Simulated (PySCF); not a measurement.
**CH3AlBrF (SMILES [CH3][Al]([F])[Br]): values from several kinds of calculation**

| quantity | value | level | conditions |
|---|---|---|---|
| dipole moment | 2.12 D | PBE/def2-TZVP, PySCF | [1] |
| dipole moment | 2.14 D | r2SCAN/def2-TZVP, PySCF | [1] |
| highest occupied level | -7.32 eV | PBE/def2-TZVP, PySCF | [1] |
| highest occupied level | -7.65 eV | r2SCAN/def2-TZVP, PySCF | [1] |
| mean static polarisability | 56.9 bohr³ | PBE/def2-TZVP, PySCF | [1] |
| mean static polarisability | 54.7 bohr³ | r2SCAN/def2-TZVP, PySCF | [1] |
| orbital gap | 5.79 eV | PBE/def2-TZVP, PySCF | [1] |
| orbital gap | 6.47 eV | r2SCAN/def2-TZVP, PySCF | [1] |

[1] gas phase, geometry B3LYP-D3(BJ)/def2-SVP.

Each value carries the errors of the level beside it; levels differ from row to row.
